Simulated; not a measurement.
According to LDA in a plane-wave PAW code, Te2W in the hexagonal phase (P6_3/mmc; Te on 4f, W on 2c) relaxes to a = 3.475 Å, c = 13.832 Å. Te has 3 nearest neighbours from 2.70 Å (trigonal pyramidal); W has 6 nearest neighbours from 2.70 Å (trigonal prismatic). Against the elements it lies at -98 meV/atom, with no fitted shifts.

It is gapped at this level: 0.74 eV (indirect). The valence maximum lies at K and the conduction minimum on the K–Γ line, 42 % of the way from K (6 equivalent valleys). HSE06 on the same cell gives 1.12 eV. Gap from LDA with spin–orbit coupling: 0.60 eV. Electrons at the band edge weigh 0.32, 0.36, 0.51 mₑ (principal values). The hole mass is 0.40, 0.40, 0.55 mₑ (principal values).

An equation-of-state fit gives a bulk modulus of 36.8 GPa. Perturbation theory gives ε∞ = 18.9 (xx = yy), 10.9 (zz). Born charges are Te +1.16, W -2.33 e. Bader charges are Te -0.28, W +0.56 e.

The workflow started from a Materials Project entry (that database holds measured and hypothetical structures alike); the Crystallography Open Database copy checked does not list it. COD files the formula under space group No. 31, so this cell is another polymorph or a model. Whether it is the stable phase at ambient conditions was not checked. The cell was relaxed with LDA under the symmetry of its start; whether a distortion lowers the energy is not shown. No spin polarisation was allowed. A crystal of weakly bound layers computed without a dispersion correction: the cell and the soft elastic constants depend strongly on that. The references are the lowest solids computed at this level, not always the standard phases. Scalar-relativistic: spin–orbit coupling is off unless named, which matters more the heavier the elements.

Potentials: the later of the program's two PAW sets.
